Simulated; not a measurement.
An input for a plane-wave PAW code:

```yaml
crystal:
  lattice:
    - [4.8058275375, 0.0, 0.0]
    - [-2.4029137688, 4.1619687337, 0.0]
    - [0.0, 0.0, 8.1578422899]
  atoms:
    - { symbol: Ra, position: [0.3333333333, 0.6666666667, 0.2206671439] }
    - { symbol: Ra, position: [0.6666666667, 0.3333333333, 0.7793328561] }
    - { symbol: As, position: [0.0, 0.0, 0.0] }
basis:
  ecutwfc: 600
  ecutrho_ratio: 5
kpoints:
  mp_grid: { grid: [6, 6, 4] }
hamiltonian:
  xc: pbesol
scf:
  occupations: { method: gaussian, width: 0.05 }
output:
  forces: true
  stress: true
  eigenvalues: true
relax:
  f_tol: 0.01
  max_steps: 40
  cell: { stress_tol: 0.1, fix: [volume] }
```

The cell came from substitution into a structure type; whether the compound takes it is for experiment to say.

What the program printed, in part:

```
Pseudopotentials: kind: paw
Pseudopotential: Ra, paw, valence charge 20, recommended cutoff 540 eV (normal), Ra.paw
Pseudopotential: As, paw, valence charge 15, recommended cutoff 420 eV (normal), As.paw
Crystal: 3 atoms, lattice volume = 163.171 Å³
Basis set: ecut = 600 eV, 5469 PW (Γ), exchange–correlation on 90×90×150 points (8 copies of the dense FFT grid, shifted against one another)
Bands: 33, of which v1, the nominal top of the filled ones, is band 28 counted from 1 (27 counted from 0)
Symmetry: 12 space group operations
Space group: P-3m1 (ITA 164), of the structure as read, at distance tolerance 5.5e-5 Å
k-points: 24 of 144
Initial density: superposition of atomic densities (chi_scale 0.1, normalization cell, long waves kept (reshape's long-wave potential 0.17 eV rms))
Initial wavefunctions: pseudopotential atomic-orbital guess
Functional: x = pbesol(κ = 0.804, μ = 0.12346), c = pbesol(β = 0.046)
```

SCF trace (energy estimate counted from the last row; the run made several SCF loops, for ionic steps, more bands or searches for a lower state, numbered loop.iteration):
```
iteration   ΔE (eV)  density residual (eV)
      1.1    -1.755                 4.99e0
      1.2    -0.337                7.85e-1
      1.3    -0.013                1.78e-2
      1.4   3.8e-03                3.77e-3
      1.5   2.9e-03                5.18e-4
      1.6   2.8e-03                1.00e-4
      1.7   2.9e-03                5.38e-6
      1.8   2.8e-03                1.96e-6
      1.9   2.8e-03                6.07e-8
      2.1   4.4e-04                3.44e-3
      2.2  -4.5e-04                6.16e-3
      2.3   1.1e-03                1.15e-4
      2.4   1.0e-03                8.25e-6
        …         …                      …
      4.2     0.000                2.76e-8
      4.3     0.000                5.21e-9
      4.4     0.000               3.86e-10
      4.5     0.000               5.65e-11
```

```
SCF converged after 5 iterations
Free energy (F): -35185.983274 eV
E sigma→0 (E₀):  -35185.982785 eV
Entropy (-TS):   -0.000979 eV (-0.326 meV/atom)
Fermi energy:    7.381943 eV
--- Forces (eV/Å), atoms counted from 1 ---
  atom   1  Ra     0.00000000     0.00000000     0.00899251
  atom   2  Ra     0.00000000     0.00000000    -0.00899251
  atom   3  As     0.00000000     0.00000000     0.00000000
--- Stress (GPa, compression-positive) ---
        0.057831       0.000000       0.000000
        0.000000       0.057831       0.000000
        0.000000       0.000000       0.146861
  P = ⅓ Tr σ = 0.0875 GPa (0.875 kbar)
--- Relaxed structure (3 steps of the walk, 3 accepted, 1 SCFs on fresh bases) ---
  F+E_penalty+E_count = -35185.98327389 eV   max|allowed force component| = 8.993e-3 eV/Å   (the final SCF, on the basis selected at the relaxed cell)
  cell:  # Å, volume = 163.1707 Å³
    - [4.78376, 0.00000, 0.00000]
    - [-2.39188, 4.14285, 0.00000]
    - [0.00000, 0.00000, 8.23329]
  atoms:
    - { symbol: Ra, position: [0.33333, 0.66667, 0.21831] }
    - { symbol: Ra, position: [0.66667, 0.33333, 0.78169] }
    - { symbol: As, position: [0.00000, 0.00000, 0.00000] }
```

In short (PBEsol): energy lowered by 0.9 meV/atom, pressure 0.1 GPa, gap on the mesh zero (metallic).

It took roughly 120 core-seconds on a shared host.

Total energies depend on the potentials used, so only differences within one code and one set of settings carry meaning.

No spin–orbit coupling, a notable omission for heavy elements. The cell is a metal with an odd number of electrons, and spin polarisation wasn't tried. The k-mesh is coarse, so small energy differences aren't converged.
